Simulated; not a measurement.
SiF₄ in space group I-43m (No. 217; Si on 2a, F on 8c) is relaxed with DFT-r²SCAN with PAW potentials. What lattice parameters of the conventional cell result?

a = 5.366 Å.

Give the free coordinates with the occupied sites.

In one choice of origin and axes:

```csv
atom,site,symmetry,x,y,z
Si,2a,-43m,0.0000,0.0000,0.0000
F,8c,.3m,0.1680,0.1680,0.1680
```

Is it a metal or does it have a gap at this level?

A gap of 8.90 eV, indirect.

The workflow started from a Materials Project entry (that database holds measured and hypothetical structures alike); the Crystallography Open Database files this formula in space group No. 217, but the cells were not matched. The cell was relaxed with r²SCAN under the symmetry of its start; whether a distortion lowers the energy is not shown. The substance is a gas or liquid at ambient conditions. A crystal of weakly bound molecules computed without a dispersion correction: the cell and the soft elastic constants depend strongly on that.

Potentials: the later of the program's two PAW sets.
